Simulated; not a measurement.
# SrP₂H₄O₆: Quadrupolar parameters

The cell is a Materials Project structure (computed, not necessarily an observed phase), taken as it stands.

Space group P-1 (No. 2); a = 5.8775, b = 7.2476, c = 8.2492 Å, α = 98.02°, β = 104.28°, γ = 106.40°.

```
site  Wyckoff  site symmetry       x       y       z
  Sr       2i              1  0.3374  0.7139  0.5431
  H3       2i              1  0.0557  0.9408  0.2922
  H4       2i              1  0.2296  0.9558  0.0538
  H5       2i              1  0.1567  0.3936  0.0755
  H6       2i              1  0.4092  0.2819  0.9001
 P11       2i              1  0.0484  0.2687  0.1719
 P12       2i              1  0.3245  0.2423  0.7193
 O15       2i              1  0.2228  0.8554  0.9547
 O16       2i              1  0.0271  0.1852  0.6754
 O17       2i              1  0.0113  0.3897  0.3225
 O18       2i              1  0.4216  0.4279  0.6573
 O19       2i              1  0.2026  0.1326  0.2165
 O20       2i              1  0.5989  0.9263  0.3541
```

One atom of each set is listed.

Level of theory: DFT, PBE, plane waves and PAW, scalar-relativistic, 420 eV cutoff, Γ-centred 4×4×3 k-points, Fermi–Dirac smearing 0.02 eV.

V_zz is the principal component of the electric field gradient with the largest magnitude, η = (V_xx − V_yy)/V_zz and C_Q = eQV_zz/h.

⁸⁷Sr: I = 9/2, Q = 305.0 mb; ²H: I = 1, Q = 2.858 mb; ¹⁷O: I = 5/2, Q = -25.58 mb. Quadrupole moments are those of Pyykkö's year-2017 table.

Question: Which values are expected at the nuclei?

Answer: 

```tsv
site	atoms	first shell	V_zz (10²¹ V/m²)	η	C_Q (MHz)
Sr	2	8 O at 2.51–2.78 Å	-5.20	0.93	-38.4
H3	2	1 O at 1.01 Å; also 1 O at 1.70 Å	2.61	0.13	0.180
H4	2	1 O at 1.00 Å; also 1 O at 1.79 Å	2.99	0.09	0.206
H5	2	1 P at 1.41 Å	1.69	0.02	0.117
H6	2	1 P at 1.41 Å	1.65	0.03	0.114
P11	2	1 H at 1.41 Å, 3 O at 1.52–1.60 Å	4.16	0.39	–
P12	2	1 H at 1.41 Å, 3 O at 1.52–1.61 Å	4.63	0.33	–
O15	2	1 H at 1.00 Å, 1 P at 1.60 Å, angle 116°	12.02	0.75	-7.43
O16	2	1 H at 1.01 Å, 1 P at 1.61 Å, angle 114°; also 1 Sr at 2.78 Å	11.36	0.94	-7.03
O17	2	1 P at 1.52 Å; also 2 Sr at 2.55–2.65 Å	8.13	0.25	-5.03
O18	2	1 P at 1.52 Å; also 2 Sr at 2.51–2.70 Å	7.87	0.06	-4.87
O19	2	1 P at 1.54 Å; also 2 H at 1.70–1.79 Å, 1 Sr at 2.74 Å	7.58	0.10	-4.69
O20	2	1 P at 1.52 Å; also 2 Sr at 2.52–2.77 Å	7.41	0.17	-4.58
```

At H5, H6, O17, O18, O19 and O20 V_zz points along its bond to P (within 4°) in each case. At H3 and H4 V_zz points along its bond to O (within 2°) in each case. 

P has no stable isotope with a ground-state quadrupole moment in the table, so no C_Q is given.

Without spin–orbit coupling (the program notes it for Sr) the gradients can shift by some per cent, and by up to a factor of two, as the program warns. Where η is near 1 the sign of V_zz means little.

The run behind this (26 atoms in its input) took 25 s on one thread of AMD EPYC 9R45 (Zen 5). Launch command: `dft run input.yaml --threads 1 --pin off --max-ram 2560MiB --backend cpu --events-out ev --progress --plain --runs-dir out`. The host was shared, and the program was a development build.
